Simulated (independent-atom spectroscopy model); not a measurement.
# Ion backscattering of Ba₃InRuIrO₉

Material: Ba₃InRuIrO₉, density 7.285 g/cm³ (from a DFT-relaxed cell). Calculated for a thin film: kinematic factor at the mean atomic weight, Rutherford cross section in the laboratory frame with L'Ecuyer screening, area = atoms × cross section. Energy loss, isotope splitting and nuclear resonances are left out, resolution is ideal, and atoms about as light as the ion give no peak.

Conditions: 0.2 MeV ¹H ions, scattering angle 170°.

```
energy (keV)  assignment  relative intensity  kinematic factor  cross section (b/sr)
       155.7           O                 6.4            0.7786                  2.08
       192.2          Ru                20.9            0.9612                  61.2
       193.2          In                25.8            0.9658                  75.5
       194.3          Ba               100.0            0.9713                  97.7
       195.9          Ir                61.2            0.9794                   179
```
